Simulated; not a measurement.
According to DFT-PBEsol with PAW potentials, InMo₂N in the hexagonal phase (P6_3/mmc; In on 2d, Mo on 4f, N on 2a) relaxes to a = 3.177 Å, c = 13.266 Å. In has 12 nearest neighbours from 2.95 Å (anticuboctahedral); N has 6 nearest neighbours from 2.09 Å (octahedral). Its formation energy from the elements is -0.13 eV/atom, with no fitted shifts.

Electronic character: metallic (no gap). Gap from PBEsol with spin–orbit coupling: none (metallic). The magnetic state found is non-magnetic (starting moments vanished).

The relaxed-ion elastic constants in GPa are C11 = 162, C12 = 202, C13 = 141, C33 = 292, C44 = 76.8.

The start of the workflow was typed in or built on a structure type; neither database checked (COD, Materials Project) lists it. Whether it is the stable phase at ambient conditions was not checked. The PBEsol relaxation kept the symmetry of its start. At this level the phase is mechanically unstable. The workflow began spin-polarised and lost its moments. As this level gives no gap, shear constants depend on the k-mesh and smearing (Fermi–Dirac, 0.1 eV here). The references are the lowest solids computed at this level, not always the standard phases (solids in place of the gases). Scalar-relativistic: spin–orbit coupling is off unless named, which matters more the heavier the elements.

Potentials: the earlier of the program's two PAW sets. The files were generated under PBE; for other functionals the program regenerates the frozen cores, and for LDA and PBEsol the local potential too.
